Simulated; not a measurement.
Polymorphs of Sc, each relaxed with r²SCAN (plane waves, PAW):

A: dhcp (α-La type) (P6_3/mmc)
a = b = 3.3134 Å, c = 10.5317 Å, α = β = 90.00°, γ = 120.00°

```json
[
 {"atom": "Sc", "site": "2a", "symmetry": "-3m.", "x": "0.0000", "y": "0.0000", "z": "0.0000"},
 {"atom": "Sc", "site": "2c", "symmetry": "-6m2", "x": "0.3333", "y": "0.6667", "z": "0.2500"}
]
```

B: diamond (Fd-3m)
a = 6.3393 Å, b = 6.3393 Å, c = 6.3393 Å, α = 90.00°, β = 90.00°, γ = 90.00°

```csv
atom,site,symmetry,x,y,z
Sc,8b,-43m,0.5000,0.5000,0.5000
```

C: hcp (Mg type) (P6_3/mmc)
a = 3.2891 Å, b = 3.2891 Å, c = 5.3352 Å, α = 90.00°, β = 90.00°, γ = 120.00°

```csv
atom,site,symmetry,x,y,z
Sc,2c,-6m2,0.3333,0.6667,0.2500
```

Task: Rank these by energy per atom at 0 K (lowest first), as r²SCAN gives it with C ferromagnetic and A and B run without spin polarisation.

Result: C (+0 meV/atom), A (+67 meV/atom), B (+2203 meV/atom)

Spin orders computed, not proven ground states: C ferromagnetic. Real hcp Sc is paramagnetic, without magnetic order. Only C could gain energy from spin polarisation here, so the steps to A and B are not purely structural, and the small one to A may change much once A is spin-polarised too. Built on a structure type that need not be the filed one of that space group: A. Typed or built starts, not in the databases checked: B. Not the usual ambient phase: A; B. All cells were relaxed under the symmetry of their starts (and spin orders); stability against distortions was not tested throughout. Rows with no word on spin ran without spin polarisation.

Energies hold the estimated change up to a 700 eV cutoff; steps of a few meV lie near the error of the meshes.

Potentials: the earlier of the program's two PAW sets.
